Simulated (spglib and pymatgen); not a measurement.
Space group R-3m, hexagonal axes (No. 166); a = 4.277 Å, b = 4.277 Å, c = 31.696 Å, α = 90.00°, β = 90.00°, γ = 120.00°

```
atom  site  symmetry       x       y       z
----  ----  --------  ------  ------  ------
Bi      6c        3m  0.0000  0.0000  0.4006
Te      3a       -3m  0.0000  0.0000  0.0000
Se      6c        3m  0.0000  0.0000  0.2182
```

Question: Describe the stacking of atomic layers parallel to (012) and the surface mesh of an ideal cut.

Answer: Surface mesh 4.277 Å × 10.850 Å, angle 90.0°, area 46.41 Å². The stacking repeats (up to a lateral shift) every 3.607 Å. Layers (atoms within 0.1 Å grouped), per mesh:

| layer | height (Å) | atoms | gap to next (Å) |
|---|---|---|---|
| 1 | 0.00 | Se | 0.46 |
| 2 | 0.46 | Se | 0.86 |
| 3 | 1.32 | Bi | 0.72 |
| 4 | 2.03 | Te | 0.72 |
| 5 | 2.75 | Bi | 0.86 |

Coordinates from mp-31406 of the Materials Project (computed, not measured). Analysis: spglib and pymatgen, 0.01 Å.
